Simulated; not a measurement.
## Structure search for ScAgF2

All numbers below come from DFT PBE, scalar-relativistic, plane waves, PAW. All cells share a 420 eV cutoff and Γ-centred k meshes spaced at most about 0.3 Å⁻¹ (about 0.25 or finer for metals, 2π included). Spin is collinear in cells that carry moments; the others ran without spin or lost their moments.

The zero of energy is the elements' standard structures at the same level (F₂ as a molecule); no fitted shifts are applied.

These are static total energies at zero pressure. Larger cells and other orderings weren't all tried, so the list isn't exhaustive. Weakly bound directions are ill-defined at this level, which has no dispersion term (P-6m2, P6_3/mmc, P4/mmm at 19.0 Å³/atom), and this can change margins and order among such cells. A magnetic state wasn't ruled out in cells without spin, among them P6_3/mmc, P4/mmm at 19.0 Å³/atom, P6/mmm, P4/mmm at 14.2 Å³/atom, P4/mmm at 15.6 Å³/atom. The magnetic state reached may not be the lowest.

Invented guesses were relaxed alike, and ends that match in structure, energy and magnetic state were merged. ΔE counts from the first row. Coordination counts F atoms around Ag and Sc (those within 1.25 times the shortest such distance or 1.15 times the sum of covalent radii; a plus sign parts nearer from farther groups; the shortest distance is added where it is long for a bond). The ends were matched against large subsets of the Crystallography Open Database and the Materials Project, so a missing match doesn't prove that a structure is unreported.

```tsv
#	reached from	type and space group	atoms	Å³/atom	coordination	ΔE (meV/atom)	gap on mesh (eV)	moments	in databases
1	TaInSe2 type (P-6m2)	P-6m2 (No. 187)	4	20.8	Sc 6, Ag 6+6 from 4.3 Å	0	0.00	parallel, 0.4 μB	no match
2	ScAgO2 type (P6_3/mmc)	P6_3/mmc (No. 194)	8	19.9	Sc 6, Ag 2 from 3.7 Å	70	0.00	none	no match
3	Mg2AgPd type (P4/mmm)	P4/mmm (No. 123)	4	19.0	Sc 8, Ag 8 from 4.3 Å	113	0.00	none	no match
4	random cell	P6/mmm (No. 191)	4	20.2	Sc 2, Ag 2	578	0.00	none	no match
5	TiAgHg2 type (P4/mmm)	P4/mmm (No. 123)	4	14.2	Sc 8, Ag 8 from 2.6 Å	785	0.00	none	no match
6	NdNiO2 type (P4/mmm)	P4/mmm (No. 123)	4	15.6	Sc 8 from 2.7 Å, Ag 4	910	0.00	none	no match
```

The lowest: Space group P-6m2 (No. 187), hexagonal, a = 3.027 Å, c = 10.476 Å. Sc is surrounded by 6 F at 2.16 Å and 6 Sc at 3.03 Å; Ag is surrounded by 6 Ag at 3.03 Å; F has 3 Sc at 2.16 Å and 1 F at 2.54 Å. Its energy over the elements is −2.25 eV/atom. Whether it is stable depends on the other phases of the system, which aren't compared here. An observed structure of this formula, if there is one, may be missing.

```
CELL_PARAMETERS angstrom
3.02678 0.00000 0.00000
-1.51339 2.62127 0.00000
0.00000 0.00000 10.47603
ATOMIC_POSITIONS crystal
Sc 0.00000 0.00000 0.00000
Ag 0.00000 0.00000 0.50000
F 0.66667 0.33333 0.12143
F 0.66667 0.33333 0.87857
```

The second: Space group P6_3/mmc (No. 194), hexagonal, a = 3.056 Å, c = 19.644 Å. Sc is surrounded by 6 F at 2.15 Å and 6 Sc at 3.06 Å; around Ag lie 6 Ag at 3.06 Å and 2 F at 3.69 Å; F has 3 Sc at 2.15 Å, 9 F at 3.02–3.06 Å and 1 Ag at 3.69 Å. Counting F atoms around Ag and Sc, the first has Sc 6, Ag 6+6 from 4.3 Å and the second has Sc 6, Ag 2 from 3.7 Å. Cells relaxed within their symmetry can be saddle points. Some types were kept out of the candidates beforehand, so the set may lack a known form.
